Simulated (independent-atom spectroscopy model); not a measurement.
**LaAlPt: ion backscattering**

Material: LaAlPt, density 9.201 g/cm³ (from a DFT-relaxed cell). Calculated for a thin film: kinematic factor at the mean atomic weight, Rutherford cross section in the laboratory frame with L'Ecuyer screening, area = atoms × cross section. Energy loss, isotope splitting and nuclear resonances are left out, resolution is ideal, and atoms about as light as the ion give no peak.

Input settings:

```yaml
task: "rbs"
elements: ["La", "Al", "Pt"]
counts: [1, 1, 1]
density: 9.201   # g/cm^3
ion: "He"
ion_energy: 2.3   # MeV
scattering_angle: 165   # deg
```

Conditions: 2.3 MeV ⁴He ions, scattering angle 165°.

```
energy (keV)  assignment  relative intensity  kinematic factor  cross section (b/sr)
        1278          Al                 2.7            0.5556                 0.164
        2054          La                53.6            0.8929                  3.26
        2122          Pt               100.0            0.9225                  6.08
```

Task: How do the shares of the listed intensity compare with the atomic fractions?

Result: Pt: 64.0 % of the intensity, 33.3 % of the atoms; La: 34.3 % of the intensity, 33.3 % of the atoms; Al: 1.7 % of the intensity, 33.3 % of the atoms. The Rutherford cross section grows roughly as Z².
